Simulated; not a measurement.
**Ca₂CuO₃**

Computed with an electronic-structure code (plane waves, PAW, 500 eV cutoff): r²SCAN, scalar-relativistic, collinear spin, 12×12×12 k-mesh, Gaussian smearing of 0.05 eV. The datasets are the program's generated set soft_2.

```
Ca Cu O
1.0
    -1.62417    1.89360    6.04529
     1.62417   -1.89360    6.04529
     1.62417    1.89360   -6.04529
Ca Cu O
2 1 3
Cartesian
  0.0000 1.8936 4.2423
  1.6242 0.0000 1.8030
  0.0000 1.8936 0.0000
  0.0000 1.8936 1.9351
  1.6242 0.0000 4.1102
  0.0000 0.0000 0.0000
```

The chain of runs began from a cell as deposited in COD, expanded in volume.

Magnetic state: ferromagnetic, site spin moments Cu 0.10 μB.

The run above is the reference. The same cell was run again with other input settings; several of them aren't fit for production, so the rows show the settings' effect and aren't properties of the material.

| keys changed | outcome | ΔE (meV/atom) | P (GPa) | gap on the mesh (eV) | cell moment (μB) | largest force component (eV/Å) | SCF iterations | rough core-seconds | new warnings |
| --- | --- | --- | --- | --- | --- | --- | --- | --- | --- |
| none (reference) | converged | 0.0 | 0.0 | metal | 0.16 | 0.008 | – | – | – |
| scf.eigensolver.kind: "davidson" | converged | 0.0 | 0.0 | metal | 0.16 | 0.008 | 24 | 400 | – |

ΔE is the energy with the smearing extrapolated to zero. It is left out where the change alters the Hamiltonian or the spin treatment. The varied runs start from atomic densities (corrected by the program's trained start where that serves), with the default search for lower states unless a row changes it, while the reference went on from a saved state, so a magnet may end in another state whatever the setting.

Task: What happens with these changes: basis.ecutwfc: 500 → "40.4 Ry"; hamiltonian.xc: "r2scan" → "rpbe"?

Result: outcome converged, P (GPa) 8.3, gap on the mesh (eV) metal, cell moment (μB) 0.00, largest force component (eV/Å) 0.297, SCF iterations 22, rough core-seconds 300, new warnings seeded moment not kept.

1 further run (cut off, refused for memory, with changed atoms or starts, or in doubt) is left out.

Of the reference: The run wasn't fully tested for a lower electronic state. Site moments are of spin, integrated over atomic spheres. No antiparallel order was tried, and in such compounds it can hold moments and open a gap where a parallel start collapses.

Hardware used for the timed runs behind this: 4 threads of Arm Neoverse V2. The hosts were shared with other jobs. The program was a development build.
